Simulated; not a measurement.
AgW:
```yaml
crystal:
  lattice:
    - [0.00000, 2.65048, 2.65048]
    - [2.65048, 0.00000, 2.65048]
    - [2.65048, 2.65048, 0.00000]
  atoms:
    - { symbol: Ag, position: [0.00000, 0.00000, 0.00000] }
    - { symbol: W, position: [0.50000, 0.50000, 0.50000] }
```

Relaxed with r²SCAN. Special points in fractions of this cell's reciprocal vectors: Γ (0.000, 0.000, 0.000); X (0.500, 0.000, 0.500); U (0.625, 0.250, 0.625); K (0.375, 0.375, 0.750); L (0.500, 0.500, 0.500); W (0.500, 0.250, 0.750).

Task: List the band energies nearest the Fermi level at these points for DFT-r²SCAN with PAW potentials.

Result: In eV from the Fermi level; about four levels below and three above (degenerate sets whole), none deeper than 8.9 eV; points with the same levels are listed once.

```tsv
k	below	above
Γ	-6.81 -6.81 -6.21 -6.21 -6.21	0.73 0.73 0.73
X	-4.98 -4.98 -4.49 -1.19	0.16 1.37 1.37
U	-5.10 -4.01 -1.25 -0.97	0.06 1.09 1.82
L	-4.57 -1.98 -1.65 -1.65	0.77 0.77 1.83
W	-3.58 -1.43 -0.87 -0.87	1.36 3.02 3.02
```

Space group Fm-3m (rock salt). The start of the workflow was typed in or built on a structure type; neither database checked (COD, Materials Project) lists it. It is a hypothetical cell. The r²SCAN relaxation kept the symmetry of its start. At this level the phase is mechanically unstable. No spin polarisation was allowed. Its formation energy is positive at this level too, so it is neither stable nor metastable there. Scalar-relativistic: spin–orbit coupling is off unless named, which matters more the heavier the elements.

Potentials: the later of the program's two PAW sets.
